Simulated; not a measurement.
ZnS (rock salt, high-pressure phase)

```xyz
2
Lattice="0.0000 2.5091 2.5091 2.5091 0.0000 2.5091 2.5091 2.5091 0.0000" Properties=species:S:1:pos:R:3 pbc="T T T"
Zn     0.0000     0.0000     0.0000
S      2.5091     2.5091     2.5091
```

This relaxed cell (volume V₀) is scaled evenly in all directions, its shape held. Symmetry pins the atoms to their sites.

Method: PBEsol (plane waves to 420 eV, PAW, scalar-relativistic). k mesh 16×16×16 (Γ-centred), Fermi-Dirac smearing 0.05 eV. The energy includes the smearing's −TS. Stress and pressure are positive under compression. The relaxation of ZnS began in Pnma and ended in this group. ZnS was placed on the given prototype; rock salt is the phase that ZnS takes under high pressure, here relaxed at zero pressure; the measured ambient cells at hand have space group No. 186 or 216. ZnS was relaxed with its symmetry unable to fall. The zero of ΔE is the relaxed starting cell.

```
a (Å)   P (GPa)  ΔE (meV/atom)
------  -------  -------------
4.7348     25.5            172
4.8088     16.9            ___
4.8806      ___             36
4.9503      4.4              8
5.0181      0.0              0
5.0842     -3.6              7
5.1485     -6.4             27
5.2113     -8.7             57
5.2727    -10.5             95
```

### Question
Complete the blanks.

### Answer

- 4.8088, ΔE (meV/atom): 89
- 4.8806, P (GPa): 10.0

(Under strain, the slope of the energy per volume gives the stress and its curvature an elastic modulus.)
